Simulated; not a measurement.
**Data sheet: Ti₃AlC (DFT)**

Ti$_{3}$AlC:
Space group Pm-3m (No. 221); a = b = c = 4.140 Å, α = β = γ = 90.00°

```
atom  site  symmetry       x       y       z
----  ----  --------  ------  ------  ------
Ti      3c    4/mm.m  0.0000  0.5000  0.5000
Al      1a      m-3m  0.0000  0.0000  0.0000
C       1b      m-3m  0.5000  0.5000  0.5000
```

Space group Pm-3m (No. 221), anti-perovskite; conventional cell a = b = c = 4.1400 Å, α = β = γ = 90.00°.

Method: PBEsol in a plane-wave PAW code. Geometry: relaxed at this level of theory. Other levels are named where they apply.

**Cell and energy**

```yaml
volume_per_atom: 14.19 Å³
density: 4.27 g/cm³
Formation energy from the elements (no fitted shifts): -61 kJ/mol of atoms
```

**Electronic structure**

```yaml
electronic_character: metallic (no gap)
Density of states at the Fermi level: 0.55 states/eV per atom (mean over ±0.08 eV)
```

**Mechanics**

```yaml
Bulk modulus (Birch–Murnaghan fit): 163 GPa
Pressure derivative B′: 4.0
Elastic constants (relaxed ions, GPa): C11 = 336, C12 = 77.0, C44 = 88.2
mechanical_stability: stable (all eigenvalues of C positive)
hill_bulk_and_shear_moduli: 163 and 103 GPa
Young's modulus: 255 GPa
Poisson's ratio: 0.24
debye_temperature_from_the_elastic_constants: 669 K
```

**Phonons**

```yaml
highest_zone_centre_frequency: 708 cm⁻¹
zone_centre_stability: no imaginary mode at Γ
```

The workflow started from a Materials Project entry (that database holds measured and hypothetical structures alike); the Crystallography Open Database copy checked does not list it. Its standing as an ambient phase is unchecked. The PBEsol relaxation kept the symmetry of its start. No spin polarisation was allowed. As this level gives no gap, shear constants depend on the k-mesh and smearing (Fermi–Dirac, 0.1 eV here). As this level gives no gap, phonon frequencies hold no LO–TO term and depend on the k-mesh and smearing (Fermi–Dirac, 0.1 eV here). The references are the lowest solids computed at this level, not always the standard phases.

Potentials: the earlier of the program's two PAW sets. The files were generated under PBE; for other functionals the program regenerates the frozen cores, and for LDA and PBEsol the local potential too.
